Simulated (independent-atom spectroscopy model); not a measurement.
# Photoelectron survey of EuSiPt

Material: EuSiPt, density 9.387 g/cm³ (from a DFT-relaxed cell). Peak areas are calculated for a homogeneous solid (computed cross sections, dipole angular factors, TPP-2M paths, tabulated binding energies of the elements, no chemical shifts). The TPP-2M gap parameter is set to 0, which shortens the paths if the solid is an insulator. Listed are full shells bound by more than 14 eV, with kinetic energy above 150 eV and area above 1 % of the strongest (a doublet is listed only if both partners pass the cuts on binding and kinetic energy, and then whole if its stronger partner passes 1 %); Auger lines and the 2s levels of N, O and F are left out, and shallow levels are bands in real solids.

Input settings:

```yaml
task: "xps"
elements: ["Eu", "Si", "Pt"]
counts: [1, 1, 1]
density: 9.387   # g/cm^3
photon_energy: 1486.7   # eV
source_analyser_angle: 54.7   # deg
valence_electrons: 22
tpp_gap_parameter: 0.0   # eV
```

Conditions: photon energy 1486.7 eV, 54.7° between source and analyser.

```tsv
binding energy (eV)	assignment	relative intensity
22.0	Eu 5p	4.9
32.0	Eu 5s	1.7
51.7	Pt 5p3/2	6.5
65.3	Pt 5p1/2	2.7
71.2	Pt 4f7/2	53.0
74.5	Pt 4f5/2	41.6
99.2	Si 2p3/2	3.3
99.8	Si 2p1/2	1.7
101.7	Pt 5s	2.8
127.7	Eu 4d5/2	34.1
133.0	Eu 4d3/2	23.6
149.7	Si 2s	5.7
257.0	Eu 4p3/2	20.7
284.0	Eu 4p1/2	9.5
314.6	Pt 4d5/2	60.8
331.6	Pt 4d3/2	41.3
360.0	Eu 4s	7.7
519.4	Pt 4p3/2	27.0
609.1	Pt 4p1/2	9.3
725.4	Pt 4s	7.6
1127.5	Eu 3d5/2	100.0
1158.6	Eu 3d3/2	65.6
```
